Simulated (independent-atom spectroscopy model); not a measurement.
X-ray reflectivity of GaP / BaTiO₃ / Si

Calculated: specular X-ray reflectivity by Parratt recursion with Névot-Croce roughness and Henke factors; no beam divergence or background; θ is the grazing angle of incidence, not 2θ. Photon energy 17479.3 eV; layers from the top.

| layer | density (g/cm³) | thickness (nm) | roughness of its top (nm) |
| --- | --- | --- | --- |
| GaP | 3.87 | 6.7 | 0.8 |
| BaTiO₃ | 5.43 | 52.4 | 0.5 |
| Si | 2.33 | substrate | 0.69 |

```tsv
θ (°)	log₁₀ R
0.06	-0.02
0.07	-0.02
0.08	-0.02
0.09	-0.03
0.1	-0.04
0.11	-0.04
0.12	-0.06
0.13	-0.08
0.14	-0.13
0.15	-0.90
0.16	-1.64
0.17	-1.23
0.18	-2.79
0.19	-1.69
0.2	-3.09
0.21	-1.84
0.22	-2.99
0.23	-2.10
0.24	-2.06
0.25	-3.25
0.26	-2.09
0.27	-2.24
0.28	-3.05
0.29	-2.23
0.3	-2.36
0.31	-3.17
0.32	-2.47
0.33	-2.49
0.34	-3.32
0.35	-2.82
0.36	-2.68
0.37	-3.37
0.38	-3.33
0.39	-2.95
0.4	-3.43
0.41	-4.17
0.42	-3.33
0.43	-3.60
0.44	-5.80
0.45	-3.76
```

The reflectivity stays below one half from 0.15° on. Away from its ends the grid shows 11 minima deeper than 0.02 in log₁₀ R, and log₁₀ R is -3.8 at 0.45°. Above the critical angle this step would barely resolve the fastest fringes.
